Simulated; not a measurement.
Computed properties of BeCdS2

BeCdS2:
```
CELL_PARAMETERS angstrom
      3.71808     0.00000     0.00000
     -1.85904     3.21995     0.00000
      0.00000     0.00000     6.35581
ATOMIC_POSITIONS crystal
  Cd 0.33333 0.66667 0.02078
  S  0.33333 0.66667 0.40979
  Be 0.66667 0.33333 0.50771
  S  0.66667 0.33333 0.83172
```

Space group P3m1 (No. 156); conventional cell a = b = 3.7181 Å, c = 6.3558 Å, α = β = 90.00°, γ = 120.00°.

Method: DFT-PBEsol with PAW potentials. Structure relaxed to zero pressure with the same functional. Other levels are named where they apply.

### Cell and energy

```yaml
volume_per_atom: 19.02 Å³
density: 4.05 g/cm³
Formation energy from the elements (no fitted shifts): -0.72 eV/atom
```

### Electronic structure

```yaml
band_gap: 1.83 eV (direct)
valence_band_maximum: at Γ
conduction_band_minimum: at Γ
electron_effective_mass: 0.17, 0.25, 0.25 mₑ (principal values)
Hole effective mass, band 1 of 2 at the edge: 2.1 along x, 1.9 along z (mₑ)
Hole effective mass, band 2 of 2 at the edge: 0.22 along x, 1.9 along z (mₑ)
HSE06 gap on the PBEsol cell: 2.99 eV
Gap with spin–orbit coupling: 1.81 eV
```

### Mechanics

```yaml
Bulk modulus (Birch–Murnaghan fit): 67.8 GPa
Pressure derivative B′: 3.8
Elastic constants (relaxed ions, GPa): C11 = 96.7, C12 = 46.8, C13 = 47.2, C14 = 2.3, C33 = 176, C44 = 25.3
mechanical_stability: stable (all eigenvalues of C positive)
hill_bulk_and_shear_moduli: 70.1 and 28.9 GPa
Young's modulus: 76.3 GPa
Poisson's ratio: 0.32
debye_temperature_from_the_elastic_constants: 334 K
Piezoelectric stress constants (proper, relaxed ions, C/m²): e15 = e24 = -0.10, e16 = e21 = -0.47, e22 = 0.47, e31 = e32 = -0.13, e33 = 0.08
```

### Dielectric response

```yaml
Electronic dielectric constant ε∞ (DFPT): 5.67 (xx = yy), 6.44 (zz)
Static dielectric constant ε0 (ions relaxed, cell fixed): 9.02 (xx = yy), 8.88 (zz)
Born charges (a third of the trace): Cd +1.95, S -1.98 to -1.77, Be +1.80 e
Largest static χ(2) component: 60 pm/V
```

### Phonons

```yaml
Highest zone-centre frequency (without LO–TO term): 577 cm^-1
zone_centre_stability: no imaginary mode at Γ
```

The start of the workflow was typed in or built on a structure type; neither database checked (COD, Materials Project) lists it. Whether it is the stable phase at ambient conditions was not checked. The cell was relaxed with PBEsol under the symmetry of its start. The volume moved by 22 % from the start of the relaxation. Signs of piezoelectric constants follow the polarity of the cell as given. The references are the lowest solids computed at this level, not always the standard phases. Scalar-relativistic: spin–orbit coupling is off unless named, which matters more the heavier the elements.

Potentials: the earlier of the program's two PAW sets. The files were generated under PBE; for other functionals the program regenerates the frozen cores, and for LDA and PBEsol the local potential too.
